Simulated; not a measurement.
Input file for the program:

Input:
```yaml
crystal:
  lattice:
    - [4.3856262372, 0.0, 0.0]
    - [0.0, 4.3856262372, 0.0]
    - [0.0, 0.0, 4.3856262372]
  atoms:
    - { symbol: Co, position: [0.8542870081, 0.6457129919, 0.3542870081] }
    - { symbol: Co, position: [0.6457129919, 0.3542870081, 0.8542870081] }
    - { symbol: Co, position: [0.3542870081, 0.8542870081, 0.6457129919] }
    - { symbol: Co, position: [0.1457129919, 0.1457129919, 0.1457129919] }
    - { symbol: Si, position: [0.15669436, 0.34330564, 0.65669436] }
    - { symbol: Si, position: [0.34330564, 0.65669436, 0.15669436] }
    - { symbol: Si, position: [0.65669436, 0.15669436, 0.34330564] }
    - { symbol: Si, position: [0.84330564, 0.84330564, 0.84330564] }
kpoints:
  mp_grid: { grid: [9, 9, 9] }
  band_path:
    path:
      - [[0.0, 0.0, 0.0], [0.0, 0.5, 0.0], [0.5, 0.5, 0.0], [0.0, 0.0, 0.0], [0.5, 0.5, 0.5], [0.0, 0.5, 0.0]]  # Γ-X-M-Γ-R-X
      - [[0.5, 0.5, 0.5], [0.5, 0.5, 0.0], [0.5, 0.0, 0.0]]  # R-M-X_1
    npoints: 16
basis: { xc_grid: 2 }
hamiltonian:
  xc: pbesol
  pseudopotentials: { kind: paw }
scf:
  n_extra_bands: 16
  convergence: { dr2_threshold: 0.0000000001 }
  occupations: { method: gaussian, width: 0.05 }
checkpoint: { write: metal.run }
output:
  forces: true
  stress: true
  eigenvalues: true
  cutoff_correction: 700 eV
  dos:
    e_range: [-15.0, 12.0]
    de: 0.05
    nscf_kmesh: { grid: [14, 14, 14] }
    projected: { site_lists: { cell: [Co, Si] } }
```

Output (shortened):

```
Pseudopotential: Co, paw, valence charge 17
Pseudopotential: Si, paw, valence charge 4
Functional definition: PBEsol
Crystal: 8 atoms, lattice volume = 84.352 Å³
Basis set: ecut = 420 eV, 1647 PW (Γ), exchange–correlation on 60×60×60 points (8 copies of the dense FFT grid, shifted against one another)
Bands: 58, of which v1, the nominal top of the filled ones, is band 42 counted from 1 (41 counted from 0)
Symmetry: 12 space group operations
Space group: P213 (ITA 198), of the structure as read, at distance tolerance 4.4e-5 Å
k-points: 45 of 729 (time reversal used)
SCF iter   1: F=—  HF=-22863.795013 eV  |F-HF|=—  |Δ(HF+E_count)|=         —  Δρ=1.64e-2  dr2=1.04e-1  ethr=1.77e-3  ⟨swp⟩=5.7  Hψ=10356  notcnv=0  defer=98
preconditioner: auto → Kerker (q_TF=auto, 2.726 Å⁻¹)
SCF iter   2: F=—  HF=-22863.776391 eV  |F-HF|=—  |Δ(HF+E_count)|=   1.86e-2  Δρ=5.49e-3  dr2=1.17e-2  ethr=1.24e-4  ⟨swp⟩=3.0  Hψ=4458  notcnv=0  defer=413
SCF iter   3: F=—  HF=-22863.774750 eV  |F-HF|=—  |Δ(HF+E_count)|=   1.64e-3  Δρ=8.10e-4  dr2=1.94e-4  ethr=1.39e-5  ⟨swp⟩=2.1  Hψ=2902  notcnv=0  defer=413
SCF iter   4: F=—  HF=-22863.774738 eV  |F-HF|=—  |Δ(HF+E_count)|=   1.23e-5  Δρ=1.55e-4  dr2=5.19e-6  ethr=2.31e-7  ⟨swp⟩=2.1  Hψ=3478  notcnv=0  defer=413
SCF iter   5: F=—  HF=-22863.774893 eV  |F-HF|=—  |Δ(HF+E_count)|=   1.55e-4  Δρ=6.30e-5  dr2=2.21e-6  ethr=6.18e-9  ⟨swp⟩=2.0  Hψ=4089  notcnv=0  defer=413
SCF iter   6: F=—  HF=-22863.774893 eV  |F-HF|=—  |Δ(HF+E_count)|=   2.62e-7  Δρ=8.95e-6  dr2=3.48e-8  ethr=2.63e-9  ⟨swp⟩=2.2  Hψ=2654  notcnv=0  defer=413
SCF iter   7: F=—  HF=-22863.774893 eV  |F-HF|=—  |Δ(HF+E_count)|=   8.76e-9  Δρ=1.79e-6  dr2=3.17e-9  ethr=4.14e-11  ⟨swp⟩=2.1  Hψ=3279  notcnv=0  defer=413
SCF iter   8: F=—  HF=-22863.774893 eV  |F-HF|=—  |Δ(HF+E_count)|=  9.68e-10  Δρ=4.63e-7  dr2=2.06e-10  ethr=3.77e-12  ⟨swp⟩=2.5  Hψ=3179  notcnv=0  defer=413
SCF iter   9: F=-22863.774893 eV  HF=-22863.774893 eV  |F-HF|=7.28e-12  |Δ(HF+E_count)|=  6.18e-11  Δρ=1.28e-7  dr2=9.11e-12  ethr=1.00e-12  ⟨swp⟩=9.6  Hψ=11542  notcnv=0
SCF 1 converged in 9 iterations: F = -22863.774893 eV  dr2 = 9.11e-12
NSCF: frozen V_eff on 114 k-points
NSCF: frozen V_eff on 176 k-points
SCF converged after 9 iterations
Free energy (F): -22863.774893 eV
Harris-Foulkes:  -22863.774893 eV  (|F-HF|=7.28e-12)
Internal energy: -22863.773270 eV  (E = F + TS)
E sigma→0 (E₀):  -22863.774082 eV
Entropy (-TS):   -0.001623 eV (-0.203 meV/atom)
Estimated correction to a cutoff of 700 eV: -0.013758 eV
Fermi energy:    17.168060 eV
--- Per-component energies (eV) ---
  E_band       = -905.693848
  E_kinetic    = 2018.759450
  E_local      = -14055.385277  (includes V_loc(G=0)·N_el)
  E_nonlocal   = 1929.575941
  E_hartree    = 6101.783624
  E_xc         = -866.149051
  E_vxc        = -1027.280778  (∫ρ·V_xc dr)
  E_paw        = -7934.597632  (= ΣΔE_a)
  E_vpaw       = -1974.930247  (= ΣTr[D̂ρ^β])
  E_aug_tail   = 0.000194  (compensation charges beyond the density's cutoff)
  E_ewald      = -10058.640437
  E_core_change = 0.879920  (= ΣΔE_core)
  E_smearing   = -0.001623  (= −TS)
  E_closure    =  0.000000  (closes the sum)
  Σ components = -22863.774893   (vs F -22863.774893, Δ=0.00e0)
  [band-id]    e_kinetic+e_local+e_nonlocal+2·e_hartree+e_vxc+e_vpaw+e_augmentation_tail = -905.693471   (vs E_band -905.693848, Δ=3.78e-4)
--- Forces (eV/Å), atoms counted from 1 ---
  atom   1  Co     0.00199038    -0.00199038     0.00199038
  atom   2  Co    -0.00199038     0.00199038     0.00199038
  atom   3  Co     0.00199038     0.00199038    -0.00199038
  atom   4  Co    -0.00199038    -0.00199038    -0.00199038
  atom   5  Si     0.00104976    -0.00104976     0.00104976
  atom   6  Si    -0.00104976     0.00104976     0.00104976
  atom   7  Si     0.00104976     0.00104976    -0.00104976
  atom   8  Si    -0.00104976    -0.00104976    -0.00104976
  max |Σ_I F_I| component: 1.51e-16 eV/Å
--- Stress (GPa, compression-positive) ---
       -0.012523       0.000000       0.000000
        0.000000      -0.012523       0.000000
        0.000000       0.000000      -0.012523
  P = ⅓ Tr σ = -0.0125 GPa (-0.125 kbar)
--- Band table (eV; the first three rows and the last of 45) ---
  k-point 0: bands = ["-77.3858", "-77.3721", "-77.3721", "-77.3721", "-40.9127", "-40.9127", "-40.9127", "-40.8654", "-40.8410", "-40.8410", "-40.8410", "-40.7992", "-40.7992", "-40.7815", "-40.7815", "-40.7815", "3.2231", "8.8454", "8.8454", "8.8454", …
  k-point 1: bands = ["-77.3854", "-77.3735", "-77.3721", "-77.3712", "-40.9166", "-40.9132", "-40.9075", "-40.8664", "-40.8471", "-40.8423", "-40.8334", "-40.7989", "-40.7979", "-40.7830", "-40.7825", "-40.7807", "3.3177", "8.1424", "8.9043", "9.3639", …
  k-point 2: bands = ["-77.3845", "-77.3752", "-77.3718", "-77.3707", "-40.9191", "-40.9146", "-40.9013", "-40.8695", "-40.8514", "-40.8455", "-40.8249", "-40.7981", "-40.7945", "-40.7854", "-40.7848", "-40.7807", "3.5992", "7.2699", "9.0776", "9.7862", …
  k-point 44: bands = ["-77.3766", "-77.3764", "-77.3746", "-77.3744", "-40.9085", "-40.9078", "-40.9029", "-40.9020", "-40.8368", "-40.8356", "-40.8280", "-40.8266", "-40.7829", "-40.7823", "-40.7793", "-40.7788", "7.0876", "7.3089", "7.7537", "7.9477", …
```

Cost: about 2.1 core-minutes (a rough figure) on shared cores.

Space group P2_13. Symmetry was held in the PBEsol relaxation; of distortions, only those at the zone centre were tested. No spin polarisation was allowed.

Potentials: the later of the program's two PAW sets.

The program is a plane-wave DFT code.
